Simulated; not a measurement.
Input file for the program:

Input:
```yaml
crystal:
  lattice:
    - [3.8340628216, 0.0, 0.0]
    - [-1.9170314108, 3.3203958032, 0.0]
    - [0.0, 0.0, 12.5869218544]
  atoms:
    - { symbol: Si, position: [0.6666666667, 0.3333333333, 0.6559228199] }
    - { symbol: Si, position: [0.6666666667, 0.3333333333, 0.8440771801] }
    - { symbol: Si, position: [0.0, 0.0, 0.9067475507] }
    - { symbol: Si, position: [0.0, 0.0, 0.0932524493] }
    - { symbol: Si, position: [0.3333333333, 0.6666666667, 0.1559228199] }
    - { symbol: Si, position: [0.3333333333, 0.6666666667, 0.3440771801] }
    - { symbol: Si, position: [0.0, 0.0, 0.4067475507] }
    - { symbol: Si, position: [0.0, 0.0, 0.5932524493] }
kpoints:
  mp_grid: { grid: [8, 8, 3] }
basis: { xc_grid: 2 }
hamiltonian:
  xc: pbesol
  pseudopotentials: { kind: paw }
scf:
  occupations: { method: gaussian, width: 0.01 }
relax:
  f_tol: 0.002
  max_steps: 60
  cell: { stress_tol: 0.008 }
output: { eigenvalues: true }
```

Output (shortened):

```
Pseudopotential: Si, paw, valence charge 4
Functional definition: PBEsol
Crystal: 8 atoms, lattice volume = 160.239 Å³
Basis set: ecut = 420 eV, 3115 PW (Γ), exchange–correlation on 54×54×180 points (8 copies of the dense FFT grid, shifted against one another)
Bands: 24, of which v1, the nominal top of the filled ones, is band 16 counted from 1 (15 counted from 0)
Symmetry: 24 space group operations
Space group: P63/mmc (ITA 194), of the structure as read, at distance tolerance 5.4e-5 Å
k-points: 20 of 192
SCF iter   1: F=—  HF=-4971.915060 eV  |F-HF|=—  |Δ(HF+E_count)|=         —  Δρ=2.88e-3  dr2=1.69e-2  ethr=1.77e-3  ⟨swp⟩=7.1  Hψ=2848  notcnv=0
preconditioner: auto → Resta (q_TF=auto, 2.086 Å⁻¹)
SCF iter   2: F=—  HF=-4971.913575 eV  |F-HF|=—  |Δ(HF+E_count)|=   1.48e-3  Δρ=1.58e-3  dr2=5.40e-3  ethr=5.28e-5  ⟨swp⟩=2.2  Hψ=873  notcnv=0  defer=39
SCF iter   3: F=—  HF=-4971.912709 eV  |F-HF|=—  |Δ(HF+E_count)|=   8.67e-4  Δρ=1.81e-4  dr2=7.99e-5  ethr=1.69e-5  ⟨swp⟩=3.0  Hψ=850  notcnv=0  defer=52
SCF iter   4: F=—  HF=-4971.912802 eV  |F-HF|=—  |Δ(HF+E_count)|=   9.36e-5  Δρ=5.03e-5  dr2=3.09e-6  ethr=2.50e-7  ⟨swp⟩=2.9  Hψ=809  notcnv=0  defer=52
SCF iter   5: F=—  HF=-4971.912805 eV  |F-HF|=—  |Δ(HF+E_count)|=   3.19e-6  Δρ=1.07e-5  dr2=1.54e-7  ethr=9.67e-9  ⟨swp⟩=2.5  Hψ=748  notcnv=0  defer=52
SCF iter   6: F=-4971.912806 eV  HF=-4971.912806 eV  |F-HF|=3.25e-9  |Δ(HF+E_count)|=   1.73e-7  Δρ=1.62e-6  dr2=7.39e-9  ethr=3.13e-10  ⟨swp⟩=9.0  Hψ=2187  notcnv=0
SCF 1 converged in 6 iterations: F = -4971.912806 eV  dr2 = 7.39e-9
relax step   1: F+E_penalty+E_count = -4971.91280554 eV  Δ(F+E_penalty+E_count) = +0.000e0 eV  max|allowed force component| = 1.040e-2 eV/Å  Δτ_max = 0.0000 Å  P = -0.014 GPa  Ω = 160.239 Å³  (6 SCF iters, dr2 threshold 1.00e-7 eV, accepted)
Crystal: 8 atoms, lattice volume = 160.221 Å³
iter 1 solved again at ethr=5.04e-9 eV; its pass at ethr=3.10e-3 eV (dr2=1.61e-6 eV) is discarded
SCF iter   1: F=—  HF=-4971.912783 eV  |F-HF|=—  |Δ(HF+E_count)|=         —  Δρ=3.61e-5  dr2=2.81e-6  ethr=5.04e-9  ⟨swp⟩=2.1  Hψ=2731  notcnv=0
preconditioner: auto → Resta (q_TF=auto, 2.086 Å⁻¹)
SCF iter   2: F=—  HF=-4971.912829 eV  |F-HF|=—  |Δ(HF+E_count)|=   4.52e-5  Δρ=1.83e-5  dr2=7.26e-7  ethr=5.04e-9  ⟨swp⟩=2.2  Hψ=741  notcnv=0
SCF iter   3: F=-4971.912828 eV  HF=-4971.912828 eV  |F-HF|=1.67e-9  |Δ(HF+E_count)|=   2.88e-7  Δρ=1.23e-6  dr2=3.90e-9  ethr=2.55e-11  ⟨swp⟩=4.3  Hψ=2221  notcnv=0
SCF 2 converged in 3 iterations: F = -4971.912828 eV  dr2 = 3.90e-9
relax step   2: F+E_penalty+E_count = -4971.91282839 eV  Δ(F+E_penalty+E_count) = -2.285e-5 eV  max|allowed force component| = 3.925e-3 eV/Å  Δτ_max = 0.0001 Å  P = -0.003 GPa  Ω = 160.221 Å³  energy of the carried Pulay correction = +3.297e-6 eV  (3 SCF …
Crystal: 8 atoms, lattice volume = 160.214 Å³
iter 1 solved again at ethr=4.05e-10 eV; its pass at ethr=3.10e-3 eV (dr2=1.30e-7 eV) is discarded
SCF iter   1: F=—  HF=-4971.912786 eV  |F-HF|=—  |Δ(HF+E_count)|=         —  Δρ=1.18e-5  dr2=1.59e-7  ethr=4.05e-10  ⟨swp⟩=2.6  Hψ=2718  notcnv=0
preconditioner: auto → Resta (q_TF=auto, 2.086 Å⁻¹)
SCF iter   2: F=—  HF=-4971.912832 eV  |F-HF|=—  |Δ(HF+E_count)|=   4.61e-5  Δρ=6.59e-6  dr2=4.92e-8  ethr=4.05e-10  ⟨swp⟩=2.0  Hψ=775  notcnv=0
SCF iter   3: F=—  HF=-4971.912832 eV  |F-HF|=—  |Δ(HF+E_count)|=   5.55e-9  Δρ=9.14e-7  dr2=2.23e-9  ethr=1.54e-10  ⟨swp⟩=1.1  Hψ=488  notcnv=0
SCF iter   4: F=-4971.912832 eV  HF=-4971.912832 eV  |F-HF|=2.36e-11  |Δ(HF+E_count)|=  1.25e-10  Δρ=3.38e-7  dr2=1.60e-10  ethr=3.01e-12  ⟨swp⟩=4.2  Hψ=1485  notcnv=0
SCF 3 converged in 4 iterations: F = -4971.912832 eV  dr2 = 1.60e-10
relax step   3: F+E_penalty+E_count = -4971.91283190 eV  Δ(F+E_penalty+E_count) = -3.520e-6 eV  max|allowed force component| = 1.492e-4 eV/Å  Δτ_max = 0.0002 Å  P = +0.001 GPa  Ω = 160.214 Å³  energy of the carried Pulay correction = +4.463e-6 eV  (4 SCF …
Crystal: 8 atoms, lattice volume = 160.214 Å³
iter 1 solved again at ethr=5.25e-8 eV; its pass at ethr=3.10e-3 eV (dr2=1.68e-5 eV) is discarded
SCF iter   1: F=—  HF=-4971.912781 eV  |F-HF|=—  |Δ(HF+E_count)|=         —  Δρ=1.33e-6  dr2=1.88e-9  ethr=5.25e-8  ⟨swp⟩=3.2  Hψ=4322  notcnv=0
preconditioner: auto → Resta (q_TF=auto, 2.086 Å⁻¹)
SCF iter   2: F=—  HF=-4971.912829 eV  |F-HF|=—  |Δ(HF+E_count)|=   4.82e-5  Δρ=4.36e-7  dr2=4.80e-10  ethr=5.86e-12  ⟨swp⟩=3.1  Hψ=1130  notcnv=0
SCF iter   3: F=—  HF=-4971.912829 eV  |F-HF|=—  |Δ(HF+E_count)|=  4.18e-11  Δρ=2.82e-7  dr2=1.51e-10  ethr=1.50e-12  ⟨swp⟩=1.1  Hψ=500  notcnv=0
SCF iter   4: F=—  HF=-4971.912829 eV  |F-HF|=—  |Δ(HF+E_count)|=  2.73e-12  Δρ=4.29e-8  dr2=3.92e-12  ethr=1.00e-12  ⟨swp⟩=1.9  Hψ=626  notcnv=0
SCF iter   5: F=—  HF=-4971.912829 eV  |F-HF|=—  |Δ(HF+E_count)|=  4.55e-12  Δρ=4.87e-8  dr2=3.19e-12  ethr=1.00e-12  ⟨swp⟩=5.0  Hψ=1761  notcnv=0
SCF iter   6: F=-4971.912829 eV  HF=-4971.912829 eV  |F-HF|=1.82e-12  |Δ(HF+E_count)|=    0.00e0  Δρ=2.31e-8  dr2=5.76e-13  ethr=1.00e-12  ⟨swp⟩=3.7  Hψ=1757  notcnv=0
SCF 4 converged in 6 iterations: F = -4971.912829 eV  dr2 = 5.76e-13
relax step   4: F+E_penalty+E_count = -4971.91282885 eV  Δ(F+E_penalty+E_count) = +3.059e-6 eV  max|allowed force component| = 1.541e-4 eV/Å  Δτ_max = 0.0000 Å  P = +0.001 GPa  Ω = 160.214 Å³  stress off target by 1.08e-3 GPa  SCF on the basis re-selected at …
basis re-selected at this cell: Δ(F+E_penalty+E_count) = +3.059e-6 eV, ΔP =  0.000 GPa vs the last step
the relaxation is at rest under the 24 symmetry operations that the run kept from its start: a minimum is not shown …
SCF converged after 6 iterations
Stability not checked: this state was not tested for a lower state beside it, because too few of the mixer's solves of this state at the end of the SCF gave a …
Free energy (F): -4971.912829 eV
Harris-Foulkes:  -4971.912829 eV  (|F-HF|=1.82e-12)
Internal energy: -4971.912829 eV  (E = F + TS)
E sigma→0 (E₀):  -4971.912829 eV
Fermi energy:    6.517088 eV
--- Per-component energies (eV) ---
  E_band       = 34.929634
  E_kinetic    = 322.204812
  E_local      = -219.515954  (includes V_loc(G=0)·N_el)
  E_nonlocal   = 208.375357
  E_hartree    = 59.086167
  E_xc         = -437.355294
  E_vxc        = -374.550477  (∫ρ·V_xc dr)
  E_paw        = -3991.578192  (= ΣΔE_a)
  E_vpaw       = -19.756488  (= ΣTr[D̂ρ^β])
  E_aug_tail   = 0.000048  (compensation charges beyond the density's cutoff)
  E_ewald      = -913.382258
  E_core_change = 0.252485  (= ΣΔE_core)
  E_smearing   =  0.000000  (= −TS)
  E_closure    = 0.000000  (closes the sum)
  Σ components = -4971.912829   (vs F -4971.912829, Δ=0.00e0)
  [band-id]    e_kinetic+e_local+e_nonlocal+2·e_hartree+e_vxc+e_vpaw+e_augmentation_tail = 34.929632   (vs E_band 34.929634, Δ=-2.49e-6)
--- Forces (eV/Å), atoms counted from 1 ---
  atom   1  Si     0.00000000     0.00000000     0.00015412
  atom   2  Si     0.00000000     0.00000000    -0.00015412
  atom   3  Si     0.00000000     0.00000000     0.00010872
  atom   4  Si     0.00000000     0.00000000    -0.00010872
  atom   5  Si     0.00000000     0.00000000     0.00015412
  atom   6  Si     0.00000000     0.00000000    -0.00015412
  atom   7  Si     0.00000000     0.00000000     0.00010872
  atom   8  Si     0.00000000     0.00000000    -0.00010872
  max |Σ_I F_I| component: 1.85e-17 eV/Å
--- Stress (GPa, compression-positive) ---
        0.000506       0.000000       0.000000
        0.000000       0.000506       0.000000
        0.000000       0.000000       0.001081
  P = ⅓ Tr σ = 0.0007 GPa (0.007 kbar)
--- Band table (eV; the first three rows and the last of 20) ---
  k-point 0: bands = ["-5.8166", "-5.0245", "-5.0105", "-3.4859", "-0.8376", "2.1857", "2.2157", "4.9292", "4.9292", "5.3832", "5.3832", "5.5282", "5.5282", "6.1334", "6.2925", "6.2925", "7.5017", "7.9716", "8.3627", "8.5489", "8.5489", "8.7504", "9.1211", "9.1211"]
  k-point 1: bands = ["-5.7257", "-5.4557", "-4.4408", "-3.8203", "-0.3323", "0.7961", "3.7443", "4.9900", "4.9900", "5.1660", "5.1660", "5.2673", "5.8112", "5.8112", "6.1401", "6.1401", "7.5715", "7.7736", "8.6269", "8.7165", "8.7165", "8.9108", "9.0089", "9.0089"]
  k-point 2: bands = ["-5.6341", "-4.8436", "-4.8308", "-3.3018", "-0.7439", "2.1787", "2.2058", "3.6463", "4.2564", "4.4045", "4.5468", "5.1004", "5.1209", "5.1634", "5.8546", "6.0429", "7.9898", "8.3194", "8.7819", "8.9757", "8.9828", "9.3510", "9.4310", "9.4827"]
  k-point 19: bands = ["-2.9521", "-2.7997", "-2.3683", "-2.2157", "-0.8962", "-0.8785", "-0.4318", "-0.2554", "1.6928", "1.7707", "2.3412", "2.5652", "3.0365", "3.6246", "4.0429", "4.0661", "7.5999", "7.8190", "8.6422", "9.6538", "10.0678", "10.3360", "10.3413", "10.8528"]
--- Relaxed structure (3 steps of the walk, 3 accepted, 1 SCFs on fresh bases) ---
  F+E_penalty+E_count = -4971.91282885 eV   max|allowed force component| = 1.541e-4 eV/Å   (the final SCF, on the basis selected at the relaxed cell)
  cell:  # Å, volume = 160.2143 Å³
    - [3.833399162780501, 0.0, 0.0]
    - [-1.9166995813902505, 3.3198210578139125, 0.0]
    - [0.0, 0.0, 12.58933141853177]
  atoms:
    - { symbol: Si, position: [0.6666666666666667, 0.3333333333333333, 0.6559012733242655] }
    - { symbol: Si, position: [0.6666666666666667, 0.3333333333333333, 0.8440987266757345] }
    - { symbol: Si, position: [0.0, 0.0, 0.906736565087596] }
    - { symbol: Si, position: [0.0, 0.0, 0.09326343491240385] }
    - { symbol: Si, position: [0.3333333333333333, 0.6666666666666667, 0.15590127332426557] }
    - { symbol: Si, position: [0.3333333333333333, 0.6666666666666667, 0.34409872667573443] }
    - { symbol: Si, position: [0.0, 0.0, 0.4067365650875962] }
    - { symbol: Si, position: [0.0, 0.0, 0.5932634349124037] }
```

Cost: about 13 core-seconds (a rough figure) on shared cores.

Space group P6_3/mmc. The start of the workflow was typed in or built on a structure type; the Crystallography Open Database copy checked does not list it. It is not the phase usual at ambient conditions (space group No. 227). Symmetry was held in the PBEsol relaxation; its stability against distortions is not shown here.

Potentials: the later of the program's two PAW sets.

The program is a plane-wave DFT code.
